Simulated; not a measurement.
ZrB₂ in space group P6_3/mmc (No. 194; Zr on 2c, B on 4f) at seven volumes, the unnamed program at the PBEsol level (PAW), shape and atoms relaxed at each. One row is withheld.

| V (Å³/atom) | P (GPa) |
|---|---|
| 10.395 | 19.71 |
| 10.738 | 12.18 |
| 11.080 | ? |
| 11.423 | 0.00 |
| 11.766 | -4.93 |
| 12.109 | -9.17 |
| 12.451 | -12.87 |

Task: Fit the shown pressures and predict the withheld one.

Result: Third-order Birch–Murnaghan: P = (3/2)B₀(x^(7/2) − x^(5/2))[1 + (3/4)(B′ − 4)(x − 1)] with x = (V₀/V)^(2/3). Least squares on the six rows gives V₀ = 11.423 Å³/atom, B₀ = 175.4 GPa, B′ = 3.73. At V = 11.080, x = 1.0205 and P = 5.66 GPa. The run itself gave 5.68 GPa.

The start of the workflow was typed in or built on a structure type; neither database checked (COD, Materials Project) lists it. It is not the phase usual at ambient conditions (space group No. 191). Symmetry was held in the PBEsol relaxation; its stability against distortions is not shown here. No spin polarisation was allowed.

Potentials: the earlier of the program's two PAW sets. The files were generated under PBE; for other functionals the program regenerates the frozen cores, and for LDA and PBEsol the local potential too.
